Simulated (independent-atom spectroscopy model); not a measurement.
Model calculation of the specular X-ray reflectivity by Parratt recursion with Névot-Croce roughness and Henke factors; no beam divergence or background; θ is the grazing angle of incidence, not 2θ. Photon energy 17479.3 eV (λ = 0.7093 Å).

Task: A film of Co lies on MgO (density 3.58 g/cm³, roughness 0.51 nm). What thickness, density and surface roughness give this curve?

```
θ (°)  log₁₀ R
  0.1    -0.02
 0.15    -0.13
  0.2    -0.51
 0.25    -1.52
  0.3    -2.33
 0.35    -2.02
  0.4    -2.36
 0.45    -3.28
  0.5    -3.32
 0.55    -3.07
  0.6    -3.33
 0.65    -4.12
  0.7    -4.28
 0.75    -3.93
  0.8    -4.10
 0.85    -4.76
  0.9    -5.23
 0.95    -4.78
    1    -4.85
 1.05    -5.36
  1.1    -6.13
 1.15    -5.66
  1.2    -5.62
 1.25    -6.02
  1.3    -6.87
 1.35    -6.62
  1.4    -6.46
 1.45    -6.74
  1.5    -7.49
 1.55    -7.66
  1.6    -7.38
 1.65    -7.55
  1.7    -8.17
 1.75    -8.75
  1.8    -8.39
 1.85    -8.46
  1.9    -8.95
```

Result: The curve was made with thickness 9.41 nm, density 7.88 g/cm³ and roughness 0.5 nm. In a fit the fringe spacing fixes the thickness, the fringe contrast, and the critical angle where the film's is the higher one, the density, and the decay at high angle the roughness. Three successive clear minima on this grid, from 1.3° to 1.75°, give λ/(2Δsin θ) ≈ 9.0 nm without a refraction correction.
